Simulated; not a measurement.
FeS₂ (pyrite type, space group Pa-3)

```yaml
crystal:
  lattice:
    - [5.40284, 0.00000, 0.00000]
    - [0.00000, 5.40284, 0.00000]
    - [0.00000, 0.00000, 5.40284]
  atoms:
    - { symbol: Fe, position: [0.00000, 0.00000, 0.00000] }
    - { symbol: Fe, position: [0.50000, 0.50000, 0.00000] }
    - { symbol: Fe, position: [0.00000, 0.50000, 0.50000] }
    - { symbol: Fe, position: [0.50000, 0.00000, 0.50000] }
    - { symbol: S, position: [0.38500, 0.38500, 0.38500] }
    - { symbol: S, position: [0.88500, 0.11500, 0.61500] }
    - { symbol: S, position: [0.61500, 0.88500, 0.11500] }
    - { symbol: S, position: [0.11500, 0.61500, 0.88500] }
    - { symbol: S, position: [0.61500, 0.61500, 0.61500] }
    - { symbol: S, position: [0.11500, 0.88500, 0.38500] }
    - { symbol: S, position: [0.38500, 0.11500, 0.88500] }
    - { symbol: S, position: [0.88500, 0.38500, 0.11500] }
```

Equation-of-state scan: isotropic scaling of the cell above, V₀ being its volume. The atoms relax within the cell's symmetry.

Method: r2SCAN (plane waves to 500 eV, PAW, scalar-relativistic). k mesh 5×5×5 (Γ-centred), Fermi-Dirac smearing 0.05 eV. The energy includes the smearing's −TS. Compression counts positive. FeS2 is run without spin polarisation. FeS2 was relaxed with its symmetry unable to fall. ΔE is measured from the relaxed starting cell.

Q: What ΔE (kJ/mol of atoms) and P (GPa) does the calculation give at V/V₀ = 0.933, 0.950, 0.967, 0.983, 1.017, 1.050, 1.067, 1.100?

A: 
| V/V₀ | ΔE (kJ/mol of atoms) | P (GPa) |
|---|---|---|
| 0.933 | 3.13 | 12.7 |
| 0.950 | 1.70 | 9.0 |
| 0.967 | 0.73 | 5.7 |
| 0.983 | 0.18 | 2.7 |
| 1.017 | 0.16 | -2.5 |
| 1.050 | 1.39 | -6.7 |
| 1.067 | 2.40 | -8.5 |
| 1.100 | 5.08 | -11.7 |

(A scan under strain: stresses follow from slopes of the energy per volume, elastic moduli from its curvatures.)
